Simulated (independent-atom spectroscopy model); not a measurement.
## Ion backscattering of BaGdCrFeO₆

Material: BaGdCrFeO₆, density 5.811 g/cm³ (from a DFT-relaxed cell). Calculated for a thin film: kinematic factor at the mean atomic weight, Rutherford cross section in the laboratory frame with L'Ecuyer screening, area = atoms × cross section. Energy loss, isotope splitting and nuclear resonances are left out, resolution is ideal, and atoms about as light as the ion give no peak.

Conditions: 2.3 MeV ⁴He ions, scattering angle 170°.

```tsv
energy (keV)	assignment	relative intensity	kinematic factor	cross section (b/sr)
834	O	8.4	0.3625	0.0560
1693	Cr	14.0	0.7362	0.565
1730	Fe	16.5	0.7520	0.663
2049	Ba	76.7	0.8907	3.09
2079	Gd	100.0	0.9039	4.02
```
